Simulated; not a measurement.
W2CS2:
```
CELL_PARAMETERS angstrom
      3.08001     0.00000     0.00000
     -1.54000     2.66737     0.00000
      0.00000     0.00000    38.00000
ATOMIC_POSITIONS crystal
  S  0.33333 0.66667 0.42332
  W  0.66667 0.33333 0.46512
  C  0.00000 0.00000 0.50090
  W  0.33333 0.66667 0.53410
  S  0.00000 0.00000 0.57668
```
Free-standing layer in the xy plane with vacuum along z and no interaction between images.

Relaxed with r²SCAN+D4.

### Question
All from plane-wave PAW r²SCAN+D4, unless another level is named. Give the electronic character.

### Answer
metallic.

### Question
And the gap with spin–orbit coupling?

### Answer
none.

### Question
Give the work function.

### Answer
5.17 from the upper, 4.77 eV from the lower vacuum level.

Space group P3m1 (M2XT2 MXene (mixed sites)-type). The layer was typed in or built on a layer type; whether it exists free-standing was not checked. The r²SCAN+D4 relaxation kept the symmetry of its start; its stability against distortions is not shown here. No spin polarisation was allowed. Spin–orbit coupling is left out wherever it is not named.

Potentials: the later of the program's two PAW sets.
